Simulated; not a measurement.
SnO2 (rutile)

```
SnO2
1.0
    4.76916     0.00000     0.00000
    0.00000     4.76916     0.00000
    0.00000     0.00000     3.21202
Sn O
2 4
Direct
  0.00000   0.00000   0.00000
  0.50000   0.50000   0.50000
  0.80628   0.80628   0.50000
  0.19372   0.19372   0.50000
  0.30628   0.69372   0.00000
  0.69372   0.30628   0.00000
```

The volume is varied about the relaxed value V₀ at fixed cell shape. The atoms relax within the cell's symmetry.

Level of theory: PBEsol (plane waves to 420 eV, PAW, scalar-relativistic). k mesh 6×6×8 (Γ-centred), Fermi-Dirac smearing 0.05 eV. Energies are smeared free energies. Compression counts positive. With the shape held, the modulus is that of even scaling; a crystal free to change shape is softer. SnO2 was relaxed with its symmetry unable to fall. The relaxation of SnO2 began in Imma and ended in this group. The zero of ΔE is the relaxed starting cell.

```json
[
 {"V (Å³/atom)": "11.446", "ΔE (meV/atom)": "withheld"},
 {"V (Å³/atom)": "11.628", "ΔE (meV/atom)": "16.4"},
 {"V (Å³/atom)": "11.811", "ΔE (meV/atom)": "7.1"},
 {"V (Å³/atom)": "11.994", "ΔE (meV/atom)": "1.7"},
 {"V (Å³/atom)": "12.176", "ΔE (meV/atom)": "0.0"},
 {"V (Å³/atom)": "12.359", "ΔE (meV/atom)": "1.6"},
 {"V (Å³/atom)": "12.541", "ΔE (meV/atom)": "6.3"},
 {"V (Å³/atom)": "12.724", "ΔE (meV/atom)": "13.7"},
 {"V (Å³/atom)": "12.907", "ΔE (meV/atom)": "23.7"}
]
```

Question: Fit a third-order Birch-Murnaghan form (E₀, V₀, B₀, B₀′ free) to the given rows and predict ΔE at V = 11.446.

Answer: Least squares on the 8 given rows: ΔE = E₀ + (9V₀B₀/16)·y²·[2 + (B₀′ − 4)y], y = (V₀/V)^(2/3) − 1, with V₀ = 12.176 Å³/atom, B₀ = 194.4 GPa (160.2 GPa = 1 eV/Å³; the term in eV is multiplied by 1000), B₀′ = 4.97, E₀ = 0.01 meV/atom; root-mean-square residual 0.02 meV/atom. At 11.446 the fit gives 30.0 meV/atom; the calculation gives 30.3 meV/atom, so the extrapolation is off by -0.3 (-1.0 %). For the pressure the fit gives 14.0 GPa against the computed 14.1 GPa.

(Under strain, the slope of the energy per volume gives the stress and its curvature an elastic modulus.)
